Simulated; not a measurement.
MgSe:
```xyz
2
Lattice="0.0000 2.7361 2.7361 2.7361 0.0000 2.7361 2.7361 2.7361 0.0000" Properties=species:S:1:pos:R:3 pbc="T T T"
Se     0.0000     0.0000     0.0000
Mg     2.7361     2.7361     2.7361
```

Relaxed with r²SCAN. Special points in fractions of this cell's reciprocal vectors: Γ (0.000, 0.000, 0.000); X (0.500, 0.000, 0.500); U (0.625, 0.250, 0.625); K (0.375, 0.375, 0.750); L (0.500, 0.500, 0.500); W (0.500, 0.250, 0.750).

Question: List the band energies nearest the valence-band maximum at these points for plane-wave PAW r²SCAN with spin–orbit coupling.

Answer: In eV from the valence-band maximum; about four levels below and three above (degenerate sets whole), none deeper than 8.9 eV; points with the same levels are listed once.

```csv
k,below,above
Γ,0.00 0.00 0.00 0.00,3.31 3.31 7.89 7.89 7.89 7.89
X,-2.03 -2.03 -1.82 -1.82,2.34 2.34 4.42 4.42
U,-3.41 -3.41 -1.57 -1.57,3.56 3.56 6.77 6.77
L,-0.86 -0.86 -0.61 -0.61,4.38 4.38 6.59 6.59 6.59 6.59
W,-3.36 -3.36 -2.60 -2.60,5.01 5.01 7.58 7.58
```

Space group Fm-3m (rock salt). Symmetry was held in the r²SCAN relaxation.

Potentials: the later of the program's two PAW sets.
